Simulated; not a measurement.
Te:
```
Te
1.0
    4.20040     0.00000     0.00000
    0.00000     5.56418     0.00000
    0.00000     0.00000    30.00000
Te
3
Direct
  0.00000   0.00000   0.50000
  0.50000   0.34153   0.53494
  0.50000   0.65847   0.46506
```
The layer is periodic in x and y and isolated along z.

Relaxed with r²SCAN+D4. DFT-r²SCAN+D4 with PAW potentials gives a gap of 1.49 eV.

What gap does HSE06 give on the same cell (PAW)?

1.78 eV, 0.29 eV more. The hybrid was solved on a coarser mesh and at special points; its gap is the smallest among all of these.

| k | v1 r²SCAN+D4 | c1 r²SCAN+D4 | v1 HSE06 | c1 HSE06 |
|---|---|---|---|---|
| Γ | 0.00 | 1.58 | (withheld) | (withheld) |
| X | -1.18 | 1.81 | (withheld) | (withheld) |
| S | -0.44 | 2.01 | -0.48 | 2.41 |
| Y | -0.67 | 1.55 | (withheld) | (withheld) |

Top valence (v1) and lowest conduction level (c1) in eV from each method's valence maximum (which need not be a listed point): supply the withheld HSE06 values.


- Γ, v1 HSE06: 0.00
- Γ, c1 HSE06: 1.89
- Y, v1 HSE06: -0.83
- Y, c1 HSE06: 1.92
- X, v1 HSE06: -1.42
- X, c1 HSE06: 2.22

Cost on shared cores: the r²SCAN+D4 run (SCF on a 8×6×1 mesh, then bands and DOS) around 6 core-minutes (rough), the HSE06 run (SCF on 6×4×1, then a few points) about 15 core-minutes (a rough figure); the tasks are unlike.

Space group P2/m (β-tellurene-type). The layer was typed in or built on a layer type; whether it exists free-standing was not checked. The r²SCAN+D4 relaxation kept the symmetry of its start; its stability against distortions is not shown here. Spin–orbit coupling is left out wherever it is not named.

Potentials: the later of the program's two PAW sets.
